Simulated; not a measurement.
Input file for the program:

Input:
```yaml
crystal:
  lattice:
    - [2.3788394879, 1.3734236187, 4.3307520656]
    - [-2.3788394879, 1.3734236187, 4.3307520656]
    - [0.0, -2.7468472374, 4.3307520656]
  atoms:
    - { symbol: Al, position: [0.1481569629, 0.1481569629, 0.1481569629] }
    - { symbol: Al, position: [0.8518430371, 0.8518430371, 0.8518430371] }
    - { symbol: Al, position: [0.3518430371, 0.3518430371, 0.3518430371] }
    - { symbol: Al, position: [0.6481569629, 0.6481569629, 0.6481569629] }
    - { symbol: O, position: [0.9436761888, 0.5563238112, 0.25] }
    - { symbol: O, position: [0.0563238112, 0.4436761888, 0.75] }
    - { symbol: O, position: [0.25, 0.9436761888, 0.5563238112] }
    - { symbol: O, position: [0.75, 0.0563238112, 0.4436761888] }
    - { symbol: O, position: [0.5563238112, 0.25, 0.9436761888] }
    - { symbol: O, position: [0.4436761888, 0.75, 0.0563238112] }
kpoints:
  mp_grid: { grid: [7, 7, 7] }
  band_path:
    path:
      - [[0.0, 0.0, 0.0], [0.5, 0.5, 0.5], [0.766284516, 0.233715484, 0.5]]  # Γ-T-H_2
      - [[0.5, -0.233715484, 0.233715484], [0.5, 0.0, 0.0], [0.0, 0.0, 0.0], [0.366857742, -0.366857742, 0.0]]  # H_0-L-Γ-S_0
      - [[0.633142258, 0.0, 0.366857742], [0.5, 0.0, 0.5], [0.0, 0.0, 0.0]]  # S_2-F-Γ
      - [VBM, CBM]
    npoints: 16
hamiltonian:
  xc: r2scan
  pseudopotentials: { paw: { folder: ./paw }, kind: paw }
scf:
  n_extra_bands: 20
  convergence: { dr2_threshold: 0.0000000001 }
  occupations: { method: fixed }
checkpoint: { write: static.run }
output:
  forces: true
  stress: true
  eigenvalues: true
  cutoff_correction: 700 eV
  dos:
    e_range: [-15.0, 12.0]
    de: 0.05
    nscf_kmesh: { grid: [11, 11, 11] }
    projected: { site_lists: { cell: [Al, O] } }
```

Output (shortened):

```
Pseudopotential: Al, paw, valence charge 3
Pseudopotential: O, paw, valence charge 6
Functional definition: r2SCAN
Crystal: 10 atoms, lattice volume = 84.895 Å³
Basis set: ecut = 500 eV, 2169 PW (Γ), exchange–correlation on 160×160×160 points (64 copies of the dense FFT grid, shifted against one another)
Bands: 44, of which v1, the nominal top of the filled ones, is band 24 counted from 1 (23 counted from 0)
Symmetry: 12 space group operations
Space group: R-3c (ITA 167), of the structure as read, at distance tolerance 4.4e-5 Å
k-points: 44 of 343
SCF iter   1: F=—  HF=-5592.523241 eV  |F-HF|=—  |Δ(HF+E_count)|=         —  Δρ=1.30e-1  dr2=1.38e1  dr2_τ=1.62e0  ethr=3.10e-3  ⟨swp⟩=4.8  Hψ=7059  notcnv=0  defer=727
preconditioner: auto → Resta (q_TF=auto, 2.481 Å⁻¹)
SCF iter   2: F=—  HF=-5590.384566 eV  |F-HF|=—  |Δ(HF+E_count)|=    2.14e0  Δρ=4.52e-2  dr2=9.60e-1  dr2_τ=2.71e-1  ethr=3.10e-3  ⟨swp⟩=2.8  Hψ=3672  notcnv=0  defer=764
SCF iter   3: F=—  HF=-5590.663019 eV  |F-HF|=—  |Δ(HF+E_count)|=   2.78e-1  Δρ=2.26e-2  dr2=2.44e-1  dr2_τ=2.00e-2  ethr=2.00e-3  ⟨swp⟩=2.0  Hψ=1432  notcnv=0  defer=775
SCF iter   4: F=—  HF=-5590.664446 eV  |F-HF|=—  |Δ(HF+E_count)|=   1.43e-3  Δρ=3.12e-3  dr2=6.23e-3  dr2_τ=6.10e-4  ethr=5.08e-4  ⟨swp⟩=3.1  Hψ=2449  notcnv=0  defer=780
SCF iter   5: F=—  HF=-5590.662908 eV  |F-HF|=—  |Δ(HF+E_count)|=   1.54e-3  Δρ=3.29e-4  dr2=7.86e-5  dr2_τ=8.35e-6  ethr=1.30e-5  ⟨swp⟩=2.0  Hψ=2221  notcnv=0  defer=792
SCF iter   6: F=—  HF=-5590.662905 eV  |F-HF|=—  |Δ(HF+E_count)|=   2.66e-6  Δρ=7.23e-5  dr2=3.75e-6  dr2_τ=2.31e-7  ethr=1.64e-7  ⟨swp⟩=2.1  Hψ=2311  notcnv=0  defer=760
SCF iter   7: F=—  HF=-5590.662904 eV  |F-HF|=—  |Δ(HF+E_count)|=   4.51e-7  Δρ=4.29e-6  dr2=8.77e-9  dr2_τ=6.86e-10  ethr=7.82e-9  ⟨swp⟩=2.8  Hψ=2904  notcnv=0  defer=618
SCF iter   8: F=-5590.662904 eV  HF=-5590.662904 eV  |F-HF|=4.00e-11  |Δ(HF+E_count)|=  3.34e-10  Δρ=3.86e-7  dr2=6.72e-11  dr2_τ=9.99e-12  ethr=1.00e-12  ⟨swp⟩=11.3  Hψ=13933  notcnv=0
SCF 1 converged in 8 iterations: F = -5590.662904 eV  dr2 = 6.72e-11
NSCF: frozen V_eff on 32 k-points
NSCF: frozen V_eff on 32 k-points
NSCF: frozen V_eff on 32 k-points
NSCF: frozen V_eff on 1 k-points
NSCF: frozen V_eff on 3 k-points
NSCF: frozen V_eff on 3 k-points
NSCF: frozen V_eff on 3 k-points
NSCF: frozen V_eff on 3 k-points
NSCF: frozen V_eff on 132 k-points
NSCF: frozen V_eff on 146 k-points
SCF converged after 8 iterations
Free energy (F): -5590.662904 eV
Harris-Foulkes:  -5590.662904 eV  (|F-HF|=4.00e-11)
Internal energy: -5590.662904 eV  (E = F + TS)
E sigma→0 (E₀):  -5590.662904 eV
Estimated correction to a cutoff of 700 eV: -0.020751 eV
Fermi energy:    7.311670 eV
--- Per-component energies (eV) ---
  E_band       = 32.799558
  E_kinetic    = 1151.843033
  E_local      = -1969.909223  (includes V_loc(G=0)·N_el)
  E_nonlocal   = 345.029455
  E_hartree    = 754.091239
  E_xc         = -581.153213
  E_vxc        = -760.445065  (∫ρ·V_xc dr)
  E_paw        = -2891.845094  (= ΣΔE_a)
  E_vpaw       = -287.838460  (= ΣTr[D̂ρ^β])
  E_aug_tail   = 0.001626  (compensation charges beyond the density's cutoff)
  E_vtau       = 45.935873  (kinetic-family band-sum trace: ∫τ·v_τ [+ j·A + Jᵃ·Aᵃ] dr)
  E_ewald      = -2398.288649
  E_core_change = -0.432079  (= ΣΔE_core)
  E_smearing   =  0.000000  (= −TS)
  E_closure    =  0.000000  (closes the sum)
  Σ components = -5590.662904   (vs F -5590.662904, Δ=0.00e0)
  [band-id]    e_kinetic+e_local+e_nonlocal+2·e_hartree+e_vxc+e_vpaw+e_augmentation_tail+e_vtau = 32.799718   (vs E_band 32.799558, Δ=1.60e-4)
--- Forces (eV/Å), atoms counted from 1 ---
  atom   1  Al     0.00000000     0.00000000    -0.00008650
  atom   2  Al     0.00000000     0.00000000     0.00008650
  atom   3  Al     0.00000000     0.00000000     0.00008650
  atom   4  Al     0.00000000     0.00000000    -0.00008650
  atom   5  O     -0.00031440     0.00000000     0.00000000
  atom   6  O      0.00031440     0.00000000     0.00000000
  atom   7  O      0.00015720    -0.00027228     0.00000000
  atom   8  O     -0.00015720     0.00027228     0.00000000
  atom   9  O      0.00015720     0.00027228     0.00000000
  atom  10  O     -0.00015720    -0.00027228     0.00000000
  max |Σ_I F_I| component: 2.68e-18 eV/Å
--- Stress (GPa, compression-positive) ---
        0.012142       0.000000       0.000000
        0.000000       0.012142       0.000000
        0.000000       0.000000      -0.000008
  P = ⅓ Tr σ = 0.0081 GPa (0.081 kbar)
--- Band table (eV; the first three rows and the last of 44) ---
  k-point 0: bands = ["-12.8734", "-10.5949", "-10.3191", "-10.3191", "-10.0114", "-10.0114", "0.3702", "1.3814", "1.7077", "1.7077", "2.8243", "2.9392", "2.9392", "3.9753", "4.3831", "5.8540", "5.8540", "5.9778", "5.9778", "6.7932", "6.7932", "7.2661", …
  k-point 1: bands = ["-12.7685", "-10.6377", "-10.3859", "-10.3399", "-10.0603", "-10.0175", "0.4863", "1.1408", "1.5766", "2.2278", "2.3314", "2.8688", "3.6705", "4.4008", "4.5920", "5.4688", "5.8033", "5.8868", "6.0572", "6.5534", "6.6349", "7.0017", …
  k-point 2: bands = ["-12.4665", "-10.9488", "-10.3745", "-10.3694", "-10.1739", "-10.0576", "0.6748", "1.2370", "1.2575", "2.1602", "2.7918", "3.2357", "4.4772", "4.5783", "5.0601", "5.2778", "5.4073", "5.6012", "5.9090", "5.9104", "6.4884", "6.8080", …
  k-point 43: bands = ["-11.8937", "-11.7369", "-10.4386", "-10.3487", "-10.0849", "-10.0474", "1.5420", "1.6489", "2.5022", "2.5212", "2.9246", "3.3207", "3.4703", "3.6584", "4.6584", "4.8696", "4.9606", "5.4306", "5.6285", "5.7890", "6.6935", "6.6997", …
```

Cost: very roughly 40 core-seconds on shared cores.

Symmetry was held in the r²SCAN relaxation; phonons on a q-mesh show no instability.

Potentials: the earlier of the program's two PAW sets. The files were generated under PBE; for other functionals the program regenerates the frozen cores, and for LDA and PBEsol the local potential too.

The program is a plane-wave DFT code.
